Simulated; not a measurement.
HfSiO₄:
Space group I4₁/amd, origin choice 1 (No. 141); a = b = 6.5824 Å, c = 5.9721 Å, α = β = γ = 90.00°

```json
[
 {"atom": "Hf", "site": "4a", "symmetry": "-4m2", "x": "0.0000", "y": "0.0000", "z": "0.0000"},
 {"atom": "Si", "site": "4b", "symmetry": "-4m2", "x": "0.0000", "y": "0.0000", "z": "0.5000"},
 {"atom": "O", "site": "16h", "symmetry": ".m.", "x": "0.3154", "y": "0.0000", "z": "0.0699"}
]
```
(The calculation used a cell of 12 atoms; values per cell refer to that cell.)

Relaxed with r²SCAN.

Task: Decompose the optical modes at the zone centre into irreducible representations, and say which are infrared and Raman allowed.

Result: Point group 4/mmm: Γ_opt = 2A1g + A1u + A2g + 3A2u + 4B1g + B1u + B2g + 2B2u + 5Eg + 4Eu. Infrared: A2u, Eu. Raman: A1g, B1g, B2g, Eg.

Task: Assign frequencies (DFPT, plane-wave PAW r²SCAN; without the LO–TO term).

Result: B1u 144, B1g 154, Eg 166, Eg 211, Eu 246, A2g 260, B2g 269, A2u 288, Eg 344, Eu 379, B1g 398, A1u 414, Eu 429, A1g 443, Eg 545, B2u 570, A2u 598, B1g 641, Eu 878, Eg 935, B2u 951, A1g 983, A2u 990, B1g 1026 cm⁻¹.

Subscripts of B labels follow the axes of the standard setting.

Space group I4_1/amd. The r²SCAN relaxation kept the symmetry of its start. The run is not spin-polarised. Spin–orbit coupling is left out wherever it is not named.

Potentials: the earlier of the program's two PAW sets. The files were generated under PBE; for other functionals the program regenerates the frozen cores, and for LDA and PBEsol the local potential too.
